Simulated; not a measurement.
Input:

Input:
```yaml
crystal:
  lattice:
    - [3.6853820585, 0.0, 0.0]
    - [-1.8426910293, 3.1916344853, 0.0]
    - [0.0, 0.0, 46.0]
  periodic: [true, true, false]
  atoms:
    - { symbol: P, position: [0.3333333333, 0.6666666667, 0.3955740879] }
    - { symbol: Ge, position: [0.6666666667, 0.3333333333, 0.4174327565] }
    - { symbol: P, position: [0.6666666667, 0.3333333333, 0.4670992021] }
    - { symbol: Zr, position: [0.0, 0.0, 0.5] }
    - { symbol: P, position: [0.3333333333, 0.6666666667, 0.5329007979] }
    - { symbol: Ge, position: [0.3333333333, 0.6666666667, 0.5825672435] }
    - { symbol: P, position: [0.6666666667, 0.3333333333, 0.6044259121] }
kpoints:
  mp_grid: { grid: [18, 18, 1] }
hamiltonian:
  xc: r2scan
  dispersion: d4
  pseudopotentials: { kind: paw }
scf:
  occupations: { method: gaussian, width: 0.05 }
checkpoint: { read: metal.run }
output: { write_density: true, elf: true, volumetric_format: npy }
```

Output (shortened):

```
Pseudopotential: P, paw, valence charge 5
Pseudopotential: Ge, paw, valence charge 14
Pseudopotential: Zr, paw, valence charge 12
Functional definition: r2SCAN
Crystal: 7 atoms, lattice volume = 541.070 Å³
Basis set: ecut = 500 eV, 13763 PW (Γ), exchange–correlation on 108×108×1440 points (64 copies of the dense FFT grid, shifted against one another)
Bands: 44, of which v1, the nominal top of the filled ones, is band 30 counted from 1 (29 counted from 0)
Symmetry: 12 space group operations
Space group: P-3m1 (ITA 164), of the structure as read, at distance tolerance 8.1e-5 Å
k-points: 37 of 324
Stability of the state it starts from, as read at its close in the unpolarized treatment …
iter 1 solved again at ethr=5.74e-7 eV; its pass at ethr=3.10e-3 eV (dr2=3.45e-4 eV) is discarded
SCF iter   1: F=—  HF=-15840.645117 eV  |F-HF|=—  |Δ(HF+E_count)|=         —  Δρ=1.47e-6  dr2=7.34e-9  dr2_τ=1.14e-9  ethr=5.74e-7  ⟨swp⟩=5.6  Hψ=17630  notcnv=0
preconditioner: auto → LDOS
SCF iter   2: F=—  HF=-15840.645144 eV  |F-HF|=—  |Δ(HF+E_count)|=   2.76e-5  Δρ=1.59e-6  dr2=1.14e-8  dr2_τ=1.20e-9  ethr=1.22e-11  ⟨swp⟩=16.0  Hψ=10746  notcnv=0
SCF iter   3: F=-15840.645144 eV  HF=-15840.645144 eV  |F-HF|=6.91e-11  |Δ(HF+E_count)|=   1.52e-9  Δρ=8.05e-7  dr2=2.10e-9  dr2_τ=3.49e-10  ethr=1.22e-11  ⟨swp⟩=1.9  Hψ=4617  notcnv=0
SCF 1 converged in 3 iterations: F = -15840.645144 eV  dr2 = 2.10e-9
SCF converged after 3 iterations
Free energy (F): -15840.645144 eV
Harris-Foulkes:  -15840.645144 eV  (|F-HF|=6.91e-11)
Internal energy: -15840.642979 eV  (E = F + TS)
E sigma→0 (E₀):  -15840.644062 eV
Entropy (-TS):   -0.002165 eV (-0.309 meV/atom)
Fermi energy:    -5.121572 eV
--- Per-component energies (eV) ---
  E_band       = -1277.506813
  E_kinetic    = 833.580978
  E_local      = -217930.465077  (includes V_loc(G=0)·N_el)
  E_nonlocal   = 1054.260414
  E_hartree    = 108052.929938
  E_xc         = -526.977053
  E_vxc        = -606.380019  (∫ρ·V_xc dr)
  E_paw        = -9344.045992  (= ΣΔE_a)
  E_vpaw       = -766.166083  (= ΣTr[D̂ρ^β])
  E_aug_tail   = 0.000045  (compensation charges beyond the density's cutoff)
  E_vtau       = 31.801581  (kinetic-family band-sum trace: ∫τ·v_τ [+ j·A + Jᵃ·Aᵃ] dr)
  E_ewald      = 102023.470120
  E_disp       = -0.696712  (pairwise vdW)
  E_core_change = -2.699642  (= ΣΔE_core)
  E_smearing   = -0.002165  (= −TS)
  E_closure    = 0.000000  (closes the sum)
  Σ components = -15840.645144   (vs F -15840.645144, Δ=0.00e0)
  [band-id]    e_kinetic+e_local+e_nonlocal+2·e_hartree+e_vxc+e_vpaw+e_augmentation_tail+e_vtau = -1277.508283   (vs E_band -1277.506813, Δ=-1.47e-3)
--- Band table (eV; the first three rows and the last of 37) ---
  k-point 0: bands = ["-55.7982", "-33.1407", "-33.1046", "-33.1046", "-31.0153", "-31.0152", "-31.0018", "-31.0018", "-31.0018", "-31.0018", "-30.9657", "-30.9657", "-30.9657", "-30.9657", "-19.3430", "-19.3080", "-16.8846", "-15.8892", "-12.1302", …
  k-point 1: bands = ["-55.7976", "-33.1390", "-33.1126", "-33.1064", "-31.0151", "-31.0150", "-31.0020", "-31.0020", "-31.0015", "-31.0015", "-30.9658", "-30.9658", "-30.9655", "-30.9655", "-19.3027", "-19.2682", "-16.8474", "-15.8799", "-12.1062", …
  k-point 2: bands = ["-55.7959", "-33.1361", "-33.1336", "-33.1115", "-31.0144", "-31.0143", "-31.0026", "-31.0026", "-31.0006", "-31.0006", "-30.9662", "-30.9662", "-30.9650", "-30.9650", "-19.1824", "-19.1494", "-16.7389", "-15.8532", "-12.0440", …
  k-point 36: bands = ["-55.7764", "-33.2830", "-33.2830", "-33.0784", "-31.0093", "-31.0093", "-31.0033", "-31.0033", "-30.9966", "-30.9965", "-30.9638", "-30.9638", "-30.9634", "-30.9634", "-16.2814", "-16.2814", "-15.9947", "-15.9947", "-13.8799", …
  the weakly bound empty levels are not read free of the cell's end (no_gap_told)
```

Cost: very roughly 110 core-seconds on shared cores.

The layer was typed in or built on a layer type; whether it exists free-standing was not checked. The cell was relaxed with r²SCAN+D4 under the symmetry of its start; its stability against distortions is not shown here. No spin polarisation was allowed. Spin–orbit coupling is left out wherever it is not named.

Potentials: the later of the program's two PAW sets.

The program is a plane-wave DFT code.
